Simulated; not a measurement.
**MoSi2-type CmCl2**

Computed with an electronic-structure code (plane waves, PAW, 420 eV cutoff): LDA, scalar-relativistic, collinear spin, Γ-centred 12×12×12 mesh, 0.05 eV Gaussian smearing; PAW files: the program's generated set soft_2.

```yaml
crystal:
  lattice:
    - [-1.69023, 1.69023, 5.75298]
    - [1.69023, -1.69023, 5.75298]
    - [1.69023, 1.69023, -5.75298]
  atoms:
    - { symbol: Cm, position: [0.00000, 0.00000, 0.00000] }
    - { symbol: Cl, position: [0.36536, 0.36536, 0.00000] }
    - { symbol: Cl, position: [0.63464, 0.63464, 0.00000] }
```

This is a trial structure made by placing the elements on a prototype's sites, so it needn't be the stable form.

Magnetic state: ferromagnetic, site spin moments Cm 6.43 μB.

Cell and atoms are those of this level's equilibrium.

Path: Γ–X–P–N–Γ–M–S | S0–Γ | X–R | G–M, with Γ = (0.000, 0.000, 0.000), X = (0.000, 0.000, 0.500), P = (0.250, 0.250, 0.250), N = (0.000, 0.500, 0.000), M = (0.500, 0.500, -0.500), S = (0.272, 0.728, -0.272), S0 = (-0.272, 0.272, 0.272), R = (-0.043, 0.043, 0.500), G = (0.500, 0.500, -0.043) in reciprocal vectors of the calculation's cell.

Levels between -5 and 3 eV from the Fermi level at the path's named points:
| point | spin | below E_F (eV) | above E_F (eV) |
| --- | --- | --- | --- |
| Γ | up | -4.81 -4.81 -4.42 -3.33 -3.10 -3.10 -3.03 -2.62 -2.31 -2.31 -2.05 | 0.83 1.42 |
| Γ | down | -4.47 -4.47 -4.00 -1.12 -0.25 | 0.29 0.29 0.41 0.47 0.89 0.89 1.37 2.29 |
| X | up | -4.83 -3.13 -3.12 -3.01 -2.85 -2.84 -2.78 -2.38 | 0.34 |
| X | down | -4.51 | 0.18 0.18 0.49 0.60 0.60 0.71 0.84 1.02 |
| P | up | -4.85 -3.13 -3.13 -3.01 -2.85 -2.85 -2.78 -2.40 | 0.52 |
| P | down | -4.53 | 0.18 0.18 0.48 0.60 0.60 0.71 0.76 1.28 |
| N | up | -4.94 -3.22 -3.13 -3.00 -2.95 -2.84 -2.61 -2.25 -0.81 | 1.88 2.68 |
| N | down | -4.81 -4.58 | 0.04 0.07 0.08 0.24 0.45 0.60 0.84 0.86 2.58 |
| M | up | -4.90 -4.90 -3.33 -3.11 -3.11 -3.03 -2.80 -2.39 -2.39 -2.09 | 0.20 2.57 |
| M | down | -4.79 -4.79 -4.77 -4.77 -1.18 -0.22 | 0.27 0.27 0.41 0.52 0.86 0.86 0.89 |
| S and S0 | up | -4.99 -4.89 -3.21 -3.03 -3.00 -2.98 -2.85 -2.60 -2.25 -0.92 | 1.79 2.72 |
| S and S0 | down | -4.70 -4.56 -0.11 | 0.08 0.20 0.20 0.45 0.59 0.84 0.86 2.51 |
| R and G | up | -4.85 -3.14 -3.13 -3.01 -2.85 -2.84 -2.78 -2.41 | 0.47 |
| R and G | down | -4.55 | 0.15 0.18 0.48 0.59 0.60 0.71 0.82 1.16 |

(1) By these bands, is it a metal or an insulator, and if it has a gap, where are the band edges on this path?

Answer:

(1) A metal: bands cross the Fermi level.

Semilocal functionals without a Hubbard U often give a metal, as here, for f-electron compounds that are insulators. Scalar-relativistic only: spin–orbit splittings of the heavy atoms' levels are missing. The run wasn't fully tested for a lower electronic state. Site moments are of spin, integrated over atomic spheres. The structure is built of weakly bound layers, and this functional has no dispersion term, so their spacing and all that hangs on it (volume, the soft elastic constants, low modes, dielectric constants) are poorly given. Only parallel moments were tried, so the real magnetic order may be another.

Time and hardware: a run of the calculation behind this (3 atoms in its input, 3 SCF iterations) needed 48 s (wall time) on 4 threads of Arm Neoverse N1, with a peak memory of 1.2 GiB. Launch command: `dft run input.yaml --threads 4 --pin off --max-ram 4096MiB --backend cpu --events-out ev --progress --plain --runs-dir out`. The host was shared, so the time is rough. The program was a development build.
